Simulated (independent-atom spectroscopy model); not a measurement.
**NaLaC₂O₆: ion backscattering**

Material: NaLaC₂O₆, density 3.789 g/cm³ (from a DFT-relaxed cell). Calculated for a thin film: kinematic factor at the mean atomic weight, Rutherford cross section in the laboratory frame with L'Ecuyer screening, area = atoms × cross section. Energy loss, isotope splitting and nuclear resonances are left out, resolution is ideal, and atoms about as light as the ion give no peak.

Conditions: 3 MeV ⁷Li ions, scattering angle 150°.

| energy (keV) | assignment | relative intensity | kinematic factor | cross section (b/sr) |
| --- | --- | --- | --- | --- |
| 243 | C | 1.1 | 0.0809 | 0.0255 |
| 515 | O | 8.2 | 0.1716 | 0.0653 |
| 923 | Na | 3.2 | 0.3077 | 0.152 |
| 2484 | La | 100.0 | 0.8281 | 4.76 |

**Question.** How do the shares of the listed intensity compare with the atomic fractions?

**Answer.** La: 88.9 % of the intensity, 10.0 % of the atoms; O: 7.3 % of the intensity, 60.0 % of the atoms; Na: 2.8 % of the intensity, 10.0 % of the atoms; C: 1.0 % of the intensity, 20.0 % of the atoms. The Rutherford cross section grows roughly as Z².
